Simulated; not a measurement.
# An inverse problem

Cell vectors (Å):

```
0.0000 2.9120 2.9120
2.9120 0.0000 2.9120
2.9120 2.9120 0.0000
```

```json
{"atom": "Th", "a": "0.5000", "b": "0.5000", "c": "0.5000"}
{"atom": "X", "a": "0.0000", "b": "0.0000", "c": "0.0000"}
```

Level of theory: LDA, all-electron LAPW, with spin-orbit coupling. k mesh 10×10×10, fine mesh 12×12×12, Fermi-Dirac smearing of 0.050 eV, lines of 0.25 eV, Drude damping 0.2 eV.

Independent-particle optical response of a crystal from Kohn-Sham bands on the fine mesh with a Drude term, no local fields or excitons; Cartesian axes as in the cell vectors.

```
Fine mesh              : 12, 12, 12
Line width             : 0.25 eV
Drude damping          : 0.2 eV
Further gaussian width : 0.3 eV
```

```tsv
photon energy (eV)	dielectric imag xx
0.8	22.06
1.6	4.73
2.4	6.27
3.2	10.85
4	13.52
4.8	10.41
5.6	7.65
6.4	9.41
7.2	9.18
8	4.59
8.8	2.9
9.6	2.26
10.4	1.23
11.2	0.87
12	1.03
12.8	1.51
13.6	1.23
14.4	0.74
15.2	0.62
16	0.93
16.8	1.03
17.6	0.96
18.4	0.8
19.2	0.93
20	1.4
20.8	1.43
21.6	0.78
22.4	0.49
23.2	0.44
24	0.49
24.8	0.51
```

**Question.** All X atoms are one element. Which one was computed?

**Answer.** P; the crystal is ThP (Fm-3m).

Caveats: these sums move with the mesh, by several per cent and more for small sheets; spectra summed at the mesh points alone.

Time and hardware: the LDA band structure with spin-orbit coupling behind this (2 atoms in its input) took 3 min of wall time on one thread of Intel Xeon 6975P-C (Granite Rapids), with a peak memory of 0.65 GiB. Command: `dft run input.yaml --threads 1 --pin off --max-ram 3072MiB --backend cpu --events-out ev --progress --plain --runs-dir out`. The host was shared with other jobs. The program was a development build.
